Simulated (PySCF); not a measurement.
A molecule has these computed properties:

```
Item                                                                                                   Result
-------------------------------------------------------------------------------------------------  ----------
mean static polarisability (M06-2X/def2-TZVPD, PySCF; gas phase, geometry B3LYP-D3(BJ)/def2-TZVP)  84.9 bohr³
dipole moment (B3LYP/def2-TZVPD, PySCF; gas phase, geometry B3LYP-D3(BJ)/def2-TZVP)                    3.08 D
dipole moment (M06-2X/def2-TZVPD, PySCF; gas phase, geometry B3LYP-D3(BJ)/def2-TZVP)                   3.38 D
dipole moment (PBE/def2-TZVPD, PySCF; gas phase, geometry B3LYP-D3(BJ)/def2-TZVP)                      2.86 D
mean static polarisability (PBE/def2-TZVPD, PySCF; gas phase, geometry B3LYP-D3(BJ)/def2-TZVP)     84.0 bohr³
mean static polarisability (B3LYP/def2-TZVPD, PySCF; gas phase, geometry B3LYP-D3(BJ)/def2-TZVP)   83.6 bohr³
```

**Question.** Which substance is it?
A. I2Sb (SMILES [I][Sb][I], multiplicity 2)
B. H2Cd (SMILES [CdH2])
C. CdI (SMILES [Cd][I], multiplicity 2)
D. CdI2 (SMILES [I][Cd][I])

**Answer.** C, CdI (SMILES [Cd][I], multiplicity 2). The others differ: H2Cd (SMILES [CdH2]) has dipole moment 0.00 D (PBE/def2-TZVPD, PySCF; gas phase, geometry PBE0-D3(BJ)/def2-TZVPD) and mean static polarisability 36.4 bohr³ (PBE/def2-TZVPD, PySCF; gas phase, geometry PBE0-D3(BJ)/def2-TZVPD); CdI2 (SMILES [I][Cd][I]) has dipole moment 0.00 D (PBE/def2-TZVPD, PySCF; gas phase, geometry r2SCAN-D4/def2-SVP) and mean static polarisability 115 bohr³ (PBE/def2-TZVPD, PySCF; gas phase, geometry r2SCAN-D4/def2-SVP); I2Sb (SMILES [I][Sb][I], multiplicity 2) has dipole moment 1.57 D (PBE/def2-TZVPD, PySCF; gas phase, geometry B3LYP-D3(BJ)/def2-SVP) and dipole moment 1.78 D (B3LYP/def2-TZVPD, PySCF; gas phase, geometry B3LYP-D3(BJ)/def2-SVP).
